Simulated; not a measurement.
## KCaSiHO4 — field gradients at the nuclei

The cell is a Materials Project structure (computed, not necessarily an observed phase).

```
K Ca Si H O
1.0
     5.60810    0.00000    0.00000
     0.00000    7.53916    0.00000
    -2.70749    0.00000    4.96621
K Ca Si H O
2 2 2 2 8
Direct
  0.35420 0.76682 0.72081
  0.64580 0.26682 0.27919
  0.99519 0.51506 0.00704
  0.00481 0.01506 0.99296
  0.68109 0.75458 0.37545
  0.31891 0.25458 0.62455
  0.95990 0.99746 0.46488
  0.04010 0.49746 0.53512
  0.34899 0.76198 0.21594
  0.65101 0.26198 0.78406
  0.81242 0.75976 0.70560
  0.18758 0.25976 0.29440
  0.80887 0.58963 0.28196
  0.19113 0.08963 0.71805
  0.80843 0.93771 0.29365
  0.19157 0.43771 0.70635
```

Atoms are numbered from 1 in the order listed; like atoms form one site, named after its first atom.

Level of theory: DFT, r2SCAN, plane waves and PAW, scalar-relativistic, 500 eV cutoff, Γ-centred 5×3×5 k-points, Fermi–Dirac smearing 0.02 eV.

V_zz is the principal component of the electric field gradient with the largest magnitude, η = (V_xx − V_yy)/V_zz and C_Q = eQV_zz/h. Directions are in the Cartesian axes of the cell vectors above, for the atom listed; none is given where the gradient is under 0.02 or η is above 0.95.

(1) Which values are expected at the nuclei?

Results:

(1) 

| site | first atom | first shell | V_zz (10²¹ V/m²) | η | direction of V_zz (x, y, z) |
| --- | --- | --- | --- | --- | --- |
| K | 1 | 10 O at 2.60–3.28 Å; also 2 Si at 3.25–3.26 Å | 2.77 | 0.38 | 0.47 0.08 0.88 |
| Ca | 3 | 6 O at 2.32–2.57 Å | 3.15 | 0.64 | 0.70 0.23 0.68 |
| Si | 5 | 4 O at 1.64–1.72 Å | 3.41 | 0.41 | 0.39 0.87 -0.31 |
| H | 7 | 1 O at 1.04 Å; also 1 O at 1.56 Å | 1.72 | 0.12 | 0.37 0.44 0.82 |
| O9 | 9 | 1 Si at 1.64 Å; also 2 Ca at 2.56–2.57 Å, 2 K at 2.81–2.84 Å | 4.74 | 0.53 | 0.89 -0.04 0.45 |
| O11 | 11 | 1 Si at 1.65 Å; also 2 Ca at 2.38–2.41 Å, 2 K at 2.61–3.00 Å | 4.74 | 0.51 | -0.09 0.05 0.99 |
| O13 | 13 | 1 Si at 1.64 Å; also 1 H at 1.56 Å, 1 Ca at 2.32 Å, 3 K at 2.60–3.26 Å | 4.73 | 0.83 | 0.71 -0.69 -0.10 |
| O15 | 15 | 1 H at 1.04 Å, 1 Si at 1.72 Å, angle 111°; also 1 Ca at 2.50 Å, 3 K at 2.63–3.28 Å | 9.32 | 0.86 | 0.52 0.61 0.60 |

At O9 and O11 V_zz points along its bond to Si (within 3°) in each case. At H V_zz points along its bond to O (within 1°).

At this cell the principal stresses reach 5 GPa in size with r2SCAN, which can matter for small gradients. The largest force is 0.5 eV/Å, so the atoms aren't at the calculated equilibrium and relaxing them would move these values.

The run took 92 s of wall time (92 s of CPU time) and 1 GiB at its peak, on 1 thread of Arm Neoverse V2 (aarch64; 8 cores open to the job, memory cap 2.5 GiB, no GPU), a shared host with a load of 0.7 a core.
